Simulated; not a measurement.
SrZrO$_{3}$:
```yaml
crystal:
  lattice:
    - [2.93203, 1.69281, 4.77004]
    - [-2.93203, 1.69281, 4.77004]
    - [0.00000, -3.38561, 4.77004]
  atoms:
    - { symbol: Sr, position: [0.26648, 0.26648, 0.26648] }
    - { symbol: Sr, position: [0.76648, 0.76648, 0.76648] }
    - { symbol: Zr, position: [0.01150, 0.01150, 0.01150] }
    - { symbol: Zr, position: [0.51150, 0.51150, 0.51150] }
    - { symbol: O, position: [0.75408, 0.19116, 0.32709] }
    - { symbol: O, position: [0.32709, 0.75408, 0.19116] }
    - { symbol: O, position: [0.19116, 0.32709, 0.75408] }
    - { symbol: O, position: [0.82709, 0.69116, 0.25408] }
    - { symbol: O, position: [0.25408, 0.82709, 0.69116] }
    - { symbol: O, position: [0.69116, 0.25408, 0.82709] }
```

Relaxed with PBE. Special points in fractions of this cell's reciprocal vectors: Γ (0.000, 0.000, 0.000); T (0.500, 0.500, 0.500); H2 (0.749, 0.251, 0.500); H0 (0.500, -0.251, 0.251); L (0.500, 0.000, 0.000); S0 (0.375, -0.375, 0.000); S2 (0.625, 0.000, 0.375); F (0.500, 0.000, 0.500).

Question: List the band energies nearest the valence-band maximum at these points for the unnamed program at the PBE level (PAW).

Answer: In eV from the valence-band maximum; about four levels below and three above (degenerate sets whole), none deeper than 8.9 eV; points with the same levels are listed once.

```
k                                 below                          above
--  -----------------------------------  -----------------------------
Γ         -0.24 -0.24 -0.22 -0.22 -0.10                 3.74 3.79 3.79
T   -0.60 -0.60 -0.60 -0.60 -0.51 -0.51  5.28 5.28 5.34 5.34 5.34 5.34
H2              -0.53 -0.53 -0.31 -0.31            4.82 4.82 5.51 5.51
L               -0.39 -0.39 -0.30 -0.30            5.11 5.11 5.32 5.32
S0              -0.68 -0.59 -0.50 -0.08                 4.47 5.12 5.46
F                -0.66 -0.31 -0.26 0.00                 4.02 5.12 5.54
```

Space group R3c. The start of the workflow was typed in or built on a structure type; neither database checked (COD, Materials Project) lists it. COD files the formula under space group No. 62, 63, 221, so this cell is another polymorph or a model. Its standing as an ambient phase is unchecked. The cell was relaxed with PBE under the symmetry of its start; whether a distortion lowers the energy is not shown. The run is not spin-polarised. Scalar-relativistic: spin–orbit coupling is off unless named, which matters more the heavier the elements.

Potentials: the earlier of the program's two PAW sets.
